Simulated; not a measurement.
Na (dhcp (α-La type)), relaxed with LDA (plane waves, PAW): a = b = 3.6250 Å, c = 11.7471 Å, α = β = 90.00°, γ = 120.00°.

Task: The same phase is relaxed and computed with r²SCAN+D4 in the same code. What is the cell now?

Result: a = 3.769 Å, b = 3.769 Å, c = 12.235 Å, α = 90.00°, β = 90.00°, γ = 120.00°.

Not the usual ambient phase: Na, dhcp (α-La type). All cells were relaxed under the symmetry of their starts (and spin orders); stability against distortions was not tested throughout.

Potentials: the later of the program's two PAW sets.

The program is a plane-wave DFT code.
